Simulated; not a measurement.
## How well does volume per atom foretell B₀?

Computed values for 9 crystals follow; one value of B₀ is withheld.

Where the numbers come from: B₀: r²SCAN, Birch–Murnaghan fit of energy against volume; volume per atom: r²SCAN, relaxed cell.

Runs started from generated or typed cells of the structure named: HfO2; NaCl; HfSiO4. Whether these are the forms stable at ambient conditions was not checked: LuPO4 (I4₁/amd, tI24); W3N4 (Pm-3m, cP7); YPO4 (I4₁/amd, tI24); Pb2Ni3Se2 (R-3m, hR7). No claim is made that these are known or stable phases: BiVO4 (I4₁/amd, tI24). Over 15 meV/atom above the lowest phase of their formula at hand: HfO2 (48 meV/atom, r²SCAN). Known as high-temperature phases, here as static cells: HfO2. Run without spin polarisation: BiVO4 (I4₁/amd, tI24), Pb2Ni3Se2 (R-3m, hR7). Spin–orbit coupling is left out unless named.

| crystal | V (Å³/atom) | B₀ (GPa) |
|---|---|---|
| HfO2 (P4₂/nmc) | 11.09 | ? |
| CaCl2 (Pnnm) | 28.09 | 27.7 |
| LuPO4 (I4₁/amd, tI24) | 11.46 | 155 |
| NaCl (rock salt) | 22.04 | 27.5 |
| HfSiO4 (I4₁/amd) | 10.78 | 232 |
| BiVO4 (I4₁/amd, tI24) | 14.32 | 118 |
| W3N4 (Pm-3m, cP7) | 10.54 | 370 |
| YPO4 (I4₁/amd, tI24) | 11.97 | 142 |
| Pb2Ni3Se2 (R-3m, hR7) | 18.91 | 65.0 |

Fit ln(B₀) = c + k × ln(volume per atom) by least squares to the 8 complete rows, with the units of the table, and predict the withheld value.

Logarithms (x, y): CaCl2 (3.335, 3.321); LuPO4 (I4₁/amd, tI24) (2.439, 5.043); NaCl (3.093, 3.314); HfSiO4 (2.378, 5.447); BiVO4 (I4₁/amd, tI24) (2.662, 4.771); W3N4 (Pm-3m, cP7) (2.355, 5.914); YPO4 (I4₁/amd, tI24) (2.482, 4.956); Pb2Ni3Se2 (R-3m, hR7) (2.940, 4.174). Means: x̄ = 2.711, ȳ = 4.617. Sums of products about the means: Sxx = 0.9542, Sxy = −2.347. Slope k = −2.347/0.9542 = −2.46; intercept c = 4.617 − (−2.46) × 2.711 = 11.286; r² = 0.92. For HfO2, x = 2.406, so y = 11.286 + (−2.46) × 2.406 = 5.367 and B₀ = e^(5.367) = 214 GPa.

Check against the run. The calculation gives 191 GPa, a factor of 1.12 below the estimate. The fitted rows scatter by a factor of 1.33 (standard error of the fit), so this miss is within the scatter, in the logarithm; the row farthest from the line is W3N4 (Pm-3m, cP7). The usual reason for the trend: a modulus is an energy per volume, so compact lattices are stiff. The line is a summary of these rows, no law.

Where several phases of a formula are at hand, those over 0.1 eV/atom above the lowest were not drawn (by r²SCAN where it compared them, else by the largest value; a layered or molecular lowest phase counts only with a dispersion term); other phases could lie lower still. The rows are a sample with a lean to familiar crystals, kept because the fitted rows follow a line with r² over 0.75 in the expected sense, which many samples do not; the withheld row is never an end of the range. Limits of the draw: no layered crystals, B₀′ of 2 to 8; no unfamiliar magnets, and cubic perovskites only if shown or known to be stable. As a rule kept out of such tables: 4f compounds, open-shell compounds run without a Hubbard term, cells found unstable in the tests at hand, cells close to a higher symmetry, and runs set to a pressure or over 12 % in volume from the crystal's fullest run.
